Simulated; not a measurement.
ZrO$_{2}$ (fluorite), relaxed and computed with several functionals (plane waves, PAW).

| functional | a (Å) | gap (eV) | ΔH_f (eV/atom) | B₀ by P(V) fit (GPa) |
|---|---|---|---|---|
| PBEsol | 5.064 | 3.33 | -3.43 | 255 |
| r²SCAN | 5.089 | 3.89 | -3.66 | 257 |
| PBE | 5.116 | 3.32 | -3.33 | 236 |

Not the usual ambient phase: ZrO2, fluorite. All cells were relaxed under the symmetry of their starts (and spin orders); stability against distortions was not tested throughout. Rows with no word on spin ran without spin polarisation. Scalar-relativistic: spin–orbit coupling is off unless named, which matters more the heavier the elements.

Potentials: the later of the program's two PAW sets.

The program is a plane-wave DFT code.

Formation energies count from the lowest solids of the elements computed at the same level, not from gases.
